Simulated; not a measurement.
TiPbO$_{3}$:
Space group P4mm (No. 99); a = b = 3.839 Å, c = 4.783 Å, α = β = γ = 90.00°

```
atom  site  symmetry       x       y       z
----  ----  --------  ------  ------  ------
Ti      1b       4mm  0.5000  0.5000  0.5980
Pb      1a       4mm  0.0000  0.0000  0.1570
O       2c      2mm.  0.0000  0.5000  0.4868
O       1b       4mm  0.5000  0.5000  0.9617
```

Relaxed at zero pressure with PBE in a plane-wave PAW code.

Q: The volume is lowered by 6 % and shape and atoms relax at that volume. What pressure results, and how do the axes share the change?

A: 2.7 GPa; a 0.5 %, b 0.5 %, c -6.8 %; the energy rises by 7 meV/atom.

Q: Give the new structure.

A: 
Space group P4mm (No. 99); a = b = 3.8562 Å, c = 4.4555 Å, α = β = γ = 90.00°

```json
[
 {"atom": "Ti", "site": "1b", "symmetry": "4mm", "x": "0.5000", "y": "0.5000", "z": "0.5901"},
 {"atom": "Pb", "site": "1a", "symmetry": "4mm", "x": "0.0000", "y": "0.0000", "z": "0.1337"},
 {"atom": "O", "site": "2c", "symmetry": "2mm.", "x": "0.0000", "y": "0.5000", "z": "0.4913"},
 {"atom": "O", "site": "1b", "symmetry": "4mm", "x": "0.5000", "y": "0.5000", "z": "0.9838"}
]
```

The phase is kept; no other phase was compared at this pressure.

Its axis ratio c/a = 1.25 departs by over 6 % from that of the usual cell of this phase: another minimum, or an error of the functional. The PBE relaxation kept the symmetry of its start; its stability against distortions is not shown here. The run is not spin-polarised. Scalar-relativistic: spin–orbit coupling is off unless named, which matters more the heavier the elements.

Potentials: the earlier of the program's two PAW sets.
